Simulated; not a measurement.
Ga2SeS2: competing structures

Method: DFT PBE, scalar-relativistic, plane waves, PAW. Settings: cutoff 420 eV, Γ-centred meshes spaced at most about 0.3 Å⁻¹, and about 0.25 Å⁻¹ or finer for metals (2π included), Gaussian smearing. No spin polarisation.

Energies over the elements count from the elements' standard structures at the same level, with no fitted energy shifts.

Temperature and zero-point effects are left out. Only the structures computed here compete, so a lower one can exist. The k mesh leaves some 4 meV/atom of noise in the energy of each metallic cell. Weakly bound directions are ill-defined at this level, which has no dispersion term (P-3m1, P6/mmm), and this can change margins and order among such cells. The zero gap of P-3m1, I4/mmm at 21.2 Å³/atom, P4/mmm at 27.4 Å³/atom, P4/mmm at 19.8 Å³/atom, P6/mmm may come from the functional, which often closes small gaps. The reference forms of S and Se are held partly by dispersion forces, which this level lacks.

Invented guesses were relaxed alike, and ends that match in structure were merged. ΔE counts from the first row. Coordination counts S or Se atoms around Ga (for each partner element, those within 1.25 times its shortest distance or 1.15 times the sum of covalent radii, where it is the nearest in units of that sum or under 1.3; a plus sign parts groups by distance over the sum of covalent radii; the shortest distance is added where it exceeds 1.18 times the sum of covalent radii). The ends were matched against large subsets of the Crystallography Open Database and the Materials Project, so a missing match doesn't prove that a structure is unreported.

```tsv
#	reached from	type and space group	atoms	Å³/atom	coordination	ΔE (meV/atom)	gap on mesh (eV)	in databases	checks
1	CaZn2As2 type (P-3m1)	P-3m1 (No. 164)	5	23.2	Ga 6	0	0.00	no match	imaginary modes on a 2×2×1 q mesh (to 98i cm⁻¹)
2	Ba2RuN2 type (I4/mmm)	I4/mmm (No. 139)	5	21.2	Ga 5	458	0.00	no match	-
3	TbSi2Ru2 type (I4/mmm)	I4/mmm (No. 139)	5	19.3	Ga 5	486	0.00	no match	-
4	random cell	P4/mmm (No. 123)	5	27.4	Ga 4 from 2.8 Å	555	0.00	no match	-
5	BaP2Pd2 type (P4/mmm)	P4/mmm (No. 123)	5	19.8	Ga 8 from 2.9 Å	555	0.00	no match	-
6	random cell	P6/mmm (No. 191)	5	26.3	Ga 1+6	780	0.00	no match	-
```

The lowest: Space group P-3m1 (No. 164), trigonal, a = 3.621 Å, c = 10.194 Å. Ga has 3 S at 2.38 Å and 3 Se at 2.78 Å; Se has 6 Ga at 2.78 Å; around S lie 3 Ga at 2.38 Å. Its energy over the elements is −0.49 eV/atom. It lies below the elements, which doesn't yet make it stable against other compounds or structures. An observed structure of this formula, if there is one, may be missing.

```
Ga Se S
1.0
     3.62146    0.00000    0.00000
    -1.81073    3.13628    0.00000
     0.00000    0.00000   10.19380
Ga Se S
2 1 2
Direct
  0.33333 0.66667 0.18046
  0.66667 0.33333 0.81954
  0.00000 0.00000 0.00000
  0.33333 0.66667 0.70884
  0.66667 0.33333 0.29116
```

The second: Space group I4/mmm (No. 139), tetragonal, a = 3.713 Å, c = 15.368 Å. Around Ga lie 5 S at 2.63–2.77 Å; around Se lie 2 S at 2.51 Å; around S lie 1 Se at 2.51 Å and 5 Ga at 2.63–2.77 Å. Counting S or Se atoms around Ga, the first has Ga 6 and the second has Ga 5. Cells relaxed within their symmetry can be saddle points. Some structure types and database cells were kept out of the candidates from the start, so a known form may be missing.
